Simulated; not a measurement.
AlIr (CsCl type)

```
CELL_PARAMETERS angstrom
      5.93810     0.00000     0.00000
      2.96905     2.96905     0.00000
      2.96905     0.00000     2.96905
ATOMIC_POSITIONS crystal
  Al 0.00000 0.00000 0.00000
  Al 0.50000 0.00000 0.00000
  Ir 0.75000 0.50000 0.50000
  Ir 0.25000 0.50000 0.50000
```

The atoms are displaced by Q × the pattern below (from a DFPT mode at R = (0.5, 0.5, 0.5), largest move 1; Q in Å), at fixed cell. It is one choice among 3 degenerate patterns. (q is in reciprocal vectors of the primitive cell; the cell shown is doubled to hold the pattern.)

| atom | x | y | z |
|---|---|---|---|
| Ir3 | 0.000 | 0.000 | 1.000 |
| Ir4 | 0.000 | 0.000 | -1.000 |

Atoms not listed stay in place.

Method: LDA (plane waves to 420 eV, PAW, scalar-relativistic). k mesh 16×16×16 (Γ-centred), Fermi-Dirac smearing 0.05 eV. Energies are smeared free energies. With partly filled bands, energies and forces of such displacements shift with the k mesh and the smearing. AlIr is run without spin polarisation. AlIr was relaxed with its symmetry unable to fall. Spin-orbit coupling is left out, though Ir is heavy. This structure of AlIr comes from the Materials Project and wasn't matched to a measured cell, so whether it has been observed is unchecked. ΔE is measured from the undisplaced structure. The last digit holds for this mesh only.

| Q (Å) | ΔE (meV/cell) |
|---|---|
| -0.180 | 693.2 |
| -0.150 | 467.9 |
| -0.120 | withheld |
| -0.090 | 162.3 |
| -0.060 | 71.6 |
| -0.030 | 17.8 |
| 0.000 | 0.0 |
| 0.030 | 17.8 |
| 0.060 | 71.6 |
| 0.090 | 162.3 |
| 0.120 | withheld |
| 0.150 | 467.9 |
| 0.180 | 693.2 |

Problem. Fit an even polynomial form (powers 2, 4, 6) to the given rows and predict ΔE at Q = 0.120.

Solution. Least squares on the 11 given rows: ΔE = (19700)·Q² + (40360)·Q⁴ + (370200)·Q⁶, in meV/cell with Q in Å; root-mean-square residual 0.08 meV/cell. At 0.120 the fit gives 293.2 meV/cell; the calculation gives 292.8 meV/cell, so the interpolation is off by 0.4 (+0.1 %). The quadratic term alone would give 283.7 meV/cell.

(A displaced cell: forces are minus the slopes of the energy, force constants its curvatures, and phonons follow from these.)
